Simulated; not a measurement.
ScAg (CsCl type, space group No. 221) under volume change, plane-wave PAW PBE, scaled uniformly.

| V (Å³/atom) | E − E(relaxed) (meV/atom) | P (GPa) |
|---|---|---|
| 18.472 | 49.8 | 9.53 |
| 19.081 | ? | ? |
| 19.690 | 4.9 | 2.66 |
| 20.299 | 0.0 | 0.00 |
| 20.908 | 4.4 | -2.25 |
| 21.517 | 16.6 | -4.14 |
| 22.125 | ? | ? |

Question: What belongs in the gaps?

Answer: 
- 22.125, E − E(relaxed) (meV/atom): 35.5
- 22.125, P (GPa): -5.74
- 19.081, E − E(relaxed) (meV/atom): 20.9
- 19.081, P (GPa): 5.81

Question: What does a third-order Birch–Murnaghan fit give for V₀, B₀ and B′?

Answer: V₀ = 20.30 Å³/atom, B₀ = 81.3 GPa, B′ = 4.6.

Space group Pm-3m (CsCl type). A made-up cell: these elements were put on the sites of a structure type; the Crystallography Open Database files this formula in space group No. 221, but the cells were not matched. Whether it is the stable phase at ambient conditions was not checked. The PBE relaxation kept the symmetry of its start; its stability against distortions is not shown here. No spin polarisation was allowed. Spin–orbit coupling is left out wherever it is not named.

Potentials: the earlier of the program's two PAW sets.
